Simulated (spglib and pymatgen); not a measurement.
```cif
data_La4O16Ta4
_chemical_formula_sum 'La4 Ta4 O16'
_space_group_name_H-M_alt 'Cmc21'
_space_group_IT_number 36
_space_group_name_Hall 'C 2c -2'
_cell_length_a 3.95164
_cell_length_b 14.74282
_cell_length_c 5.64558
_cell_angle_alpha 90.000
_cell_angle_beta 90.000
_cell_angle_gamma 90.000
loop_
_atom_site_label
_atom_site_type_symbol
_atom_site_symmetry_multiplicity
_atom_site_Wyckoff_symbol
_atom_site_fract_x
_atom_site_fract_y
_atom_site_fract_z
_atom_site_occupancy
La1 La 4 a 0.00000 0.17198 0.16912 1
Ta1 Ta 4 a 0.00000 0.41479 0.21620 1
O1 O 4 a 0.00000 0.08707 0.75025 1
O2 O 4 a 0.00000 0.53050 0.05896 1
O3 O 4 a 0.00000 0.30092 0.42345 1
O4 O 4 a 0.00000 0.66356 0.44863 1
```

Q: List the strongest reflections for Cu Kα radiation (λ = 1.54184 Å).

A: Simulated powder pattern, Cu Kα, λ = 1.54184 Å (kinematic, ideal powder, no thermal factors, no anomalous dispersion; the 30 strongest lines at most, above 1 %, up to 2θ = 90°):

| 2θ (°) | I/Imax (%) | hkl |
|---|---|---|
| 19.81 | 16 | (021) |
| 23.30 | 24 | (110) |
| 24.15 | 21 | (040) |
| 28.22 | 100 | (111) |
| 28.93 | 90 | (041) |
| 28.99 | 14 | (130) |
| 31.70 | 36 | (002) |
| 33.14 | 34 | (131) |
| 38.08 | 23 | (150) |
| 39.71 | 5.9 | (112) |
| 40.24 | 11 | (042) |
| 43.49 | 19 | (132) |
| 45.93 | 24 | (200) |
| 49.01 | 8.7 | (170) |
| 50.36 | 32 | (152) |
| 52.21 | 18 | (081) |
| 54.35 | 14 | (113) |
| 54.77 | 15 | (043) |
| 55.20 | 30 | (241) |
| 56.88 | 14 | (202) |
| 57.38 | 11 | (133) |
| 59.55 | 9.5 | (172) |
| 62.69 | 5.9 | (242) |
| 63.66 | 12 | (191) |
| 72.05 | 14 | (281) |
| 74.19 | 12 | (243) |
| 74.21 | 6.8 | (311) |
| 79.02 | 5.7 | (154) |
| 88.34 | 6.7 | (352) |
| 89.43 | 5.8 | (283) |

Coordinates from mp-3998 of the Materials Project (computed, not measured). By spglib and pymatgen, symprec 0.01 Å.
